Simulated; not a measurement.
Starting cell, Na2S (anti-fluorite):

```
CELL_PARAMETERS angstrom
      0.00000     6.56784     6.56784
      3.28392     3.28392     6.56784
      3.28392     3.28392     0.00000
ATOMIC_POSITIONS crystal
  Na 0.00000 0.25000 0.25000
  Na 0.50000 0.25000 0.25000
  Na 0.00000 0.75000 0.75000
  Na 0.50000 0.75000 0.75000
  S  0.00000 0.00000 0.00000
  S  0.50000 0.00000 0.00000
```

A phonon eigenvector at X = (0.5, 0.5, 0.0) is frozen into this cell: atom i moves by Q times the vector below, so Q is the largest atomic displacement, in Å. The cell is held. It is one choice among 2 degenerate patterns. (q is in reciprocal vectors of the primitive cell; the cell shown is doubled to hold the pattern.)

| atom | x | y | z |
|---|---|---|---|
| Na1 | 0.631 | 0.000 | 0.000 |
| Na2 | -0.631 | 0.000 | 0.000 |
| Na3 | 0.631 | 0.000 | 0.000 |
| Na4 | -0.631 | 0.000 | 0.000 |
| S5 | 0.000 | 1.000 | 0.000 |
| S6 | 0.000 | -1.000 | 0.000 |

All values below come from PBE (plane waves to 420 eV, PAW, scalar-relativistic). k mesh 9×9×9 (Γ-centred), Fermi-Dirac smearing 0.05 eV. The energy includes the smearing's −TS. Na2S was relaxed with its symmetry unable to fall. ΔE is measured from the undisplaced structure.

| Q (Å) | ΔE (meV/cell) |
|---|---|
| -0.180 | 135.3 |
| -0.150 | 93.9 |
| -0.120 | 60.1 |
| -0.090 | 33.8 |
| -0.060 | withheld |
| -0.030 | 3.8 |
| 0.000 | 0.0 |
| 0.030 | 3.8 |
| 0.060 | withheld |
| 0.090 | 33.8 |
| 0.120 | 60.1 |
| 0.150 | 93.9 |
| 0.180 | 135.3 |

Q: Fit an even polynomial form (powers 2, 4) to the given rows and predict ΔE at Q = -0.060.

A: Least squares on the 11 given rows: ΔE = (4171)·Q² + (146.3)·Q⁴, in meV/cell with Q in Å; root-mean-square residual 0.02 meV/cell. At -0.060 the fit gives 15.0 meV/cell; the calculation gives 15.0 meV/cell, the same to the digits shown. The quadratic term alone would give 15.0 meV/cell.

(For displaced atoms, the force is minus the slope of the energy, and its curvature is a force constant, which sets phonon frequencies.)
